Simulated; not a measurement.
NaNbO3 (cubic perovskite, Pm-3m) at seven volumes, PBE in a plane-wave PAW code, scaled uniformly. One row is withheld.

```
V (Å³/atom)  P (GPa)
-----------  -------
11.441         21.08
11.818         12.88
12.196          5.92
12.573          0.00
12.950         -5.03
13.327             ?
13.704        -12.92
```

### Question
Fit the shown pressures and predict the withheld one.

### Answer
P = (3/2)B₀(x^(7/2) − x^(5/2))[1 + (3/4)(B′ − 4)(x − 1)] with x = (V₀/V)^(2/3). Least squares on the six rows gives V₀ = 12.573 Å³/atom, B₀ = 181 GPa, B′ = 4.41. At V = 13.327, x = 0.9619 and P = -9.27 GPa. The run itself gave -9.30 GPa.

This is a known high-temperature phase of the composition, computed here at zero pressure and temperature. Symmetry was held in the PBE relaxation. At this level the phase is dynamically unstable (imaginary phonons). No spin polarisation was allowed.

Potentials: the later of the program's two PAW sets.
